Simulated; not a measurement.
MoSe2:
Space group P6₃/mmc (No. 194); a = 3.2771 Å, b = 3.2771 Å, c = 12.7328 Å, α = 90.00°, β = 90.00°, γ = 120.00°

| atom | site | symmetry | x | y | z |
|---|---|---|---|---|---|
| Mo | 2c | -6m2 | 0.3333 | 0.6667 | 0.2500 |
| Se | 4f | 3m. | 0.6667 | 0.3333 | 0.1185 |

Relaxed at zero pressure with PBE+D3(BJ) in a plane-wave PAW code.

Q: The volume is lowered by 9 % and shape and atoms relax at that volume. What pressure results, and how do the axes share the change?

A: 6.9 GPa; a -2.1 %, b -2.1 %, c -5.0 %; the energy rises by 33 meV/atom.

Q: The gap sampled on the k-mesh is 0.77 eV before. And after?

A: 0.44 eV.

Q: Give the new structure.

A: 
Space group P6₃/mmc (No. 194); a = 3.208 Å, b = 3.208 Å, c = 12.091 Å, α = 90.00°, β = 90.00°, γ = 120.00°

```
atom  site  symmetry       x       y       z
----  ----  --------  ------  ------  ------
Mo      2c      -6m2  0.3333  0.6667  0.2500
Se      4f       3m.  0.6667  0.3333  0.1110
```

The phase is kept; no other phase was compared at this pressure.

Space group P6_3/mmc. The PBE+D3(BJ) relaxation kept the symmetry of its start; phonons on a q-mesh, run only for the zero-pressure structure, show no instability there. No spin polarisation was allowed. Spin–orbit coupling is left out wherever it is not named.

Potentials: the later of the program's two PAW sets.
